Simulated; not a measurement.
Crystals of one structure type (zinc blende) and one family of elements, relaxed and computed with DFT-LDA with PAW potentials.

| crystal | V (Å³/atom) | B₀ by P(V) fit (GPa) |
|---|---|---|
| BN | 5.73 | 401 |
| GaN | 11.05 | 202 |
| BP | 11.32 | 176 |
| AlP | 20.06 | ? |
| AlAs | 22.29 | 75.4 |
| InP | 24.72 | 71.2 |

Q: Fit a straight line to ln B₀ against ln V and predict the withheld value.

A: Least squares on the 5 shown rows: ln B₀ = -1.22 × ln V + (8.157), with a scatter of 5 %. For AlP this gives 89.9. The run itself gave 89.9, within the scatter.

All cells were relaxed under the symmetry of their starts (and spin orders); stability against distortions was not tested throughout. Scalar-relativistic: spin–orbit coupling is off unless named, which matters more the heavier the elements.

Potentials: the earlier of the program's two PAW sets. The files were generated under PBE; for other functionals the program regenerates the frozen cores, and for LDA and PBEsol the local potential too.
